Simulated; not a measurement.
ScAg (CsCl type, space group No. 221), the unnamed program at the r²SCAN level (PAW), all energies at zero smearing, with the estimated change up to a 700 eV cutoff added, with one set of potentials and settings (totals compare only within such a set). Cell of 2 atoms (1 Sc, 1 Ag): -9745.095 eV.

| element | reference phase | E (eV/atom) |
|---|---|---|
| Sc | P6_3/mmc, 2 atoms in the cell | -2140.5738 |
| Ag | R-3m, 3 atoms in the cell | -7603.9440 |

Formation energy per atom, worked out: (-9745.095 − 1×(-2140.5738) − 1×(-7603.9440))/2 = -0.289 eV/atom (-28 kJ per mol of atoms), at 0 K, without zero-point energy or fitted corrections.

Space group Pm-3m (CsCl type). The first step of the workflow began from a Materials Project structure, measured or hypothetical; the Crystallography Open Database files this formula in space group No. 221, but the cells were not matched. Its standing as an ambient phase is unchecked. The r²SCAN relaxation kept the symmetry of its start; whether a distortion lowers the energy is not shown. No spin polarisation was allowed. The references are the lowest solids computed at this level, not always the standard phases.

Potentials: the later of the program's two PAW sets.
